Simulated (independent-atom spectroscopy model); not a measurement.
Calculated thin-foil intensities (RBEB ionisation, xraylib yields and rates) for an ideal detector. Only a fixed set of main lines is modelled (Kα, Kβ; from Sc Lℓ, Lη, Lα, Lβ1-4,6,15, Lγ1-3; from Gd Mα and Mβ, which are rough), and Siegbahn partners within 80 eV are merged at their weighted mean. Lines under 0.5 % are left out. Conditions: 200 keV beam, spectrum up to 40 keV.

Q: Every element of the compound shows at least one peak. Which elements are present, and in what ratio?

```csv
energy (keV),relative intensity
1.037,4.6
1.068,1.7
1.188,93.2
1.219,39.4
1.291,5.1
2.253,3.8
2.382,1.1
2.558,100.0
2.683,36.2
2.755,8.3
2.763,0.68
2.836,5.5
2.965,2.0
3.181,1.4
4.453,1.7
4.929,0.53
5.031,43.9
5.489,19.4
5.497,2.9
5.593,4.4
5.851,7.2
6.327,3.3
6.610,1.7
9.876,78.4
10.980,11.2
19.150,13.5
19.279,25.6
21.649,6.8
22.074,1.1
35.550,2.5
36.026,4.7
```

In this model the signal per atom, relative to the largest, is 0.932 for the peak at 1.188, 1.00 for the peak at 2.558, 0.878 for the peak at 5.031.

A: PrGe₂Ru₂. Assignments: 1.037 Ge Lℓ, 1.068 Ge Lη, 1.188 Ge Lα1,2, 1.219 Ge Lβ1, 1.291 Ge Lβ3,4, 2.253 Ru Lℓ, 2.382 Ru Lη, 2.558 Ru Lα1,2, 2.683 Ru Lβ1, 2.755 Ru Lβ3,4, 2.763 Ru Lβ6, 2.836 Ru Lβ2,15, 2.965 Ru Lγ1, 3.181 Ru Lγ2,3, 4.453 Pr Lℓ, 4.929 Pr Lη, 5.031 Pr Lα1,2, 5.489 Pr Lβ1, 5.497 Pr Lβ4, 5.593 Pr Lβ3, 5.851 Pr Lβ2,15, 6.327 Pr Lγ1, 6.610 Pr Lγ2,3, 9.876 Ge Kα1,2, 10.980 Ge Kβ1,3, 19.150 Ru Kα2, 19.279 Ru Kα1, 21.649 Ru Kβ1,3, 22.074 Ru Kβ2, 35.550 Pr Kα2, 36.026 Pr Kα1. Intensity over signal per atom gives Ge 93.2/0.932 ≈ 100, Ru 100.0/1.00 ≈ 100, Pr 43.9/0.878 ≈ 50, in the ratio 2 : 2 : 1.
